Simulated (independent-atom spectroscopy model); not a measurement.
X-ray reflectivity of Sn / Si

Model calculation of the specular X-ray reflectivity by Parratt recursion with Névot-Croce roughness and Henke factors; no beam divergence or background; θ is the grazing angle of incidence, not 2θ. Photon energy 8047.8 eV; layers from the top.

| layer | density (g/cm³) | thickness (nm) | roughness of its top (nm) |
| --- | --- | --- | --- |
| Sn | 6.78 | 37.6 | 0.99 |
| Si | 2.33 | substrate | 0.52 |

(θ (°), log₁₀ R): (0.080, -0.02), (0.110, -0.03), (0.140, -0.04), (0.170, -0.06), (0.200, -0.07), (0.230, -0.09), (0.260, -0.11), (0.290, -0.15), (0.320, -0.22), (0.350, -0.45), (0.380, -0.77), (0.410, -1.20), (0.440, -1.27), (0.470, -1.46), (0.500, -1.98), (0.530, -1.68), (0.560, -1.98), (0.590, -2.55), (0.620, -2.09), (0.650, -2.26), (0.680, -3.10), (0.710, -2.58), (0.740, -2.48), (0.770, -3.12), (0.800, -3.31), (0.830, -2.79), (0.860, -3.02), (0.890, -4.30), (0.920, -3.33), (0.950, -3.13), (0.980, -3.66), (1.010, -4.54), (1.040, -3.49), (1.070, -3.52), (1.100, -4.44), (1.130, -4.31), (1.160, -3.74), (1.190, -3.95), (1.220, -5.37), (1.250, -4.33), (1.280, -4.03), (1.310, -4.40), (1.340, -5.44), (1.370, -4.46), (1.400, -4.34), (1.430, -4.81), (1.460, -5.26), (1.490, -4.65), (1.520, -4.66), (1.550, -5.16), (1.580, -5.25), (1.610, -4.88), (1.640, -4.97), (1.670, -5.41), (1.700, -5.34), (1.730, -5.11), (1.760, -5.26), (1.790, -5.59), (1.820, -5.48), (1.850, -5.36)

The reflectivity stays below one half from 0.35° on. Away from its ends the grid shows 13 minima deeper than 0.02 in log₁₀ R, and log₁₀ R is -5.4 at 1.85°. Above the critical angle this step would barely resolve the fastest fringes.
